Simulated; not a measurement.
Relaxed-ion elastic tensor of TiAs (CsCl type, space group No. 221) in GPa (Voigt order), the unnamed program at the PBEsol level (PAW); density 6.51 g/cm³, 15.66 Å³ per atom.

```csv
,1,2,3,4,5,6
1,155,121,121,0.0,0.0,0.0
2,121,155,121,0.0,0.0,0.0
3,121,121,155,0.0,0.0,0.0
4,0.0,0.0,0.0,-3.5,0.0,0.0
5,0.0,0.0,0.0,0.0,-3.5,0.0
6,0.0,0.0,0.0,0.0,0.0,-3.5
```

**Question.** Is the crystal mechanically stable?

**Answer.** No: the smallest eigenvalue of C is -3.5 GPa.

Space group Pm-3m (CsCl type). The cell is a constructed one: a structure type filled with these elements; neither database checked (COD, Materials Project) lists it. COD files the formula under space group No. 194, so this cell is another polymorph or a model. Its standing as an ambient phase is unchecked. Symmetry was held in the PBEsol relaxation. At this level the phase is mechanically unstable. The run is not spin-polarised. As this level gives no gap, shear constants depend on the k-mesh and smearing (Fermi–Dirac, 0.1 eV here).

Potentials: the earlier of the program's two PAW sets. The files were generated under PBE; for other functionals the program regenerates the frozen cores, and for LDA and PBEsol the local potential too.
